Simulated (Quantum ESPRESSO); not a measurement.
**Quadrupole interaction in Al₂O₃**

```
CELL_PARAMETERS angstrom
      2.39880     1.38495     4.46271
     -2.39880     1.38495     4.46271
      0.00000    -2.76990     4.46271
ATOMIC_POSITIONS crystal
  Al 0.00000 0.00000 0.00000
  Al 0.50000 0.50000 0.50000
  Al 0.69320 0.69320 0.69320
  Al 0.30680 0.30680 0.30680
  O  0.39604 0.10797 0.72036
  O  0.60396 0.89203 0.27964
  O  0.72036 0.39604 0.10797
  O  0.27964 0.60396 0.89203
  O  0.10797 0.72036 0.39604
  O  0.89203 0.27964 0.60396
```
Geometry: a computed entry of the Materials Project; it was not checked against measured cells. It is Al2O3 in R-3; whether this form has been observed was not checked. Stability against distortions was not tested. Forces on the atoms reach 0.24 eV/Å at this level.

Computed: field gradients by PBE PAW (JTH datasets; density from pw.x of a modified build of Quantum ESPRESSO, gradients reconstructed from it by a script), 22.5 Ha, k-mesh 6×6×6 through Γ.

| site | site symmetry | Vzz (a.u.) | η_Q | ∣C_Q∣ (MHz) |
|---|---|---|---|---|
| Al1 (atom 1) | -3 | 0.086 | 0.00 | 2.96 (²⁷Al) |
| Al2 (atom 2) | -3 | -0.131 | 0.00 | 4.52 (²⁷Al) |
| Al3 (atoms 3, 4) | 3 | 0.208 | 0.00 | 7.18 (²⁷Al) |
| O (atoms 5, 6, 7, 8, 9, 10) | 1 | -0.288 | 0.80 | 1.73 (¹⁷O) |

Quadrupole moments taken as inputs (sizes, barn, from the tables of PySCF and pymatgen): ²⁷Al 0.1466, ¹⁷O 0.0256.

Convention: |Vzz| is the largest principal value, η_Q = (Vxx − Vyy)/Vzz, |C_Q| = |eQVzz/h|. Cores are frozen. Against all-electron runs on small test molecules, this scheme's |Vzz| missed by −7 % on Al, −2 to +6 % on O. Static lattice: thermal averaging is not included.
